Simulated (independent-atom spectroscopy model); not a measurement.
Simulated: specular X-ray reflectivity by Parratt recursion with Névot-Croce roughness and Henke factors; no beam divergence or background; θ is the grazing angle of incidence, not 2θ. Photon energy 8047.8 eV (λ = 1.5406 Å).

Question: A film of WO₃ lies on Si (density 2.33 g/cm³, roughness 0.5 nm). What thickness, density and surface roughness give this curve?

```tsv
θ (°)	log₁₀ R
0.08	-0.01
0.11	-0.02
0.14	-0.03
0.17	-0.03
0.2	-0.04
0.23	-0.05
0.26	-0.07
0.29	-0.10
0.32	-0.20
0.35	-0.79
0.38	-0.80
0.41	-1.52
0.44	-1.18
0.47	-1.54
0.5	-1.98
0.53	-1.59
0.56	-1.87
0.59	-2.48
0.62	-2.01
0.65	-2.04
0.68	-2.64
0.71	-2.56
0.74	-2.26
0.77	-2.51
0.8	-3.12
0.83	-2.67
0.86	-2.55
0.89	-2.93
0.92	-3.31
0.95	-2.84
0.98	-2.83
1.01	-3.29
1.04	-3.43
1.07	-3.03
1.1	-3.08
1.13	-3.58
1.16	-3.55
1.19	-3.21
1.22	-3.32
1.25	-3.81
1.28	-3.68
1.31	-3.39
1.34	-3.52
1.37	-3.99
1.4	-3.81
1.43	-3.56
1.46	-3.71
1.49	-4.15
1.52	-3.95
1.55	-3.73
```

Answer: The curve was made with thickness 36.3 nm, density 6.36 g/cm³ and roughness 0.17 nm. In a fit the fringe spacing fixes the thickness, the fringe contrast, and the critical angle where the film's is the higher one, the density, and the decay at high angle the roughness. Three successive clear minima on this grid, from 1.25° to 1.49°, give λ/(2Δsin θ) ≈ 37 nm without a refraction correction.
